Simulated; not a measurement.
In2Ge2O7 in space group C2/m (No. 12; Pearson symbol mS22) at seven volumes, the unnamed program at the PBEsol level (PAW), shape and atoms relaxed at each. One row is withheld.

```csv
V (Å³/atom),P (GPa),gap on the k-mesh (eV)
11.840,?,?
12.230,8.86,2.38
12.620,4.30,2.23
13.011,-0.01,1.99
13.401,-3.91,1.75
13.791,-7.34,1.50
14.182,-10.29,1.26
```

Task: Fit the shown pressures and predict the withheld one.

Result: Third-order Birch–Murnaghan: P = (3/2)B₀(x^(7/2) − x^(5/2))[1 + (3/4)(B′ − 4)(x − 1)] with x = (V₀/V)^(2/3). Least squares on the six rows gives V₀ = 13.007 Å³/atom, B₀ = 134.0 GPa, B′ = 2.53. At V = 11.840, x = 1.0647 and P = 14.12 GPa. The run itself gave 13.50 GPa.

Task: Do the same for the gap.

Result: A parabola in y = ln(V/V₀) gives E_g = 1.99 + (-7.4)y + (-14)y² eV; at y = -0.0940 that is 2.56 eV. The run gave 2.46 eV, so the parabola overshoots outside its fitted range: the gap levels off faster on compression than it predicts. The gaps alone do not tell whether the band edges move to other bands or points.

The first step of the workflow began from a Materials Project structure, measured or hypothetical; the Crystallography Open Database files this formula in space group No. 12, but the cells were not matched. Its standing as an ambient phase is unchecked. The PBEsol relaxation kept the symmetry of its start. At this level the phase is dynamically unstable (imaginary phonons). Spin–orbit coupling is left out wherever it is not named.

Potentials: the later of the program's two PAW sets.
